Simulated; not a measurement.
AlRu:
```xyz
2
Lattice="3.0040 0.0000 0.0000 0.0000 3.0040 0.0000 0.0000 0.0000 3.0040" Properties=species:S:1:pos:R:3 pbc="T T T"
Al     0.0000     0.0000     0.0000
Ru     1.5020     1.5020     1.5020
```

Relaxed with PBE in a plane-wave PAW code. Indices refer to the conventional cell of Pm-3m, a = b = c = 3.0040 Å, α = β = γ = 90.00°.

**Question.** Simulate the powder diffraction pattern (Cu Kα, λ = 1.54184 Å; lines above 1 %) up to 2θ = 90°.

**Answer.** Simulated powder pattern, Cu Kα, λ = 1.54184 Å (kinematic, ideal powder, no thermal factors, no anomalous dispersion; the 30 strongest lines at most, above 1 %, up to 2θ = 90°):

```
2θ (°)  d (Å)  I/Imax (%)    hkl
------  -----  ----------  -----
29.74   3.004          47  (100)
42.56   2.124         100  (110)
52.78   1.734          12  (111)
61.76   1.502          16  (200)
70.04   1.343          15  (210)
77.90   1.226          32  (211)
```

The cell was relaxed with PBE under the symmetry of its start. The run is not spin-polarised.

Potentials: the later of the program's two PAW sets.
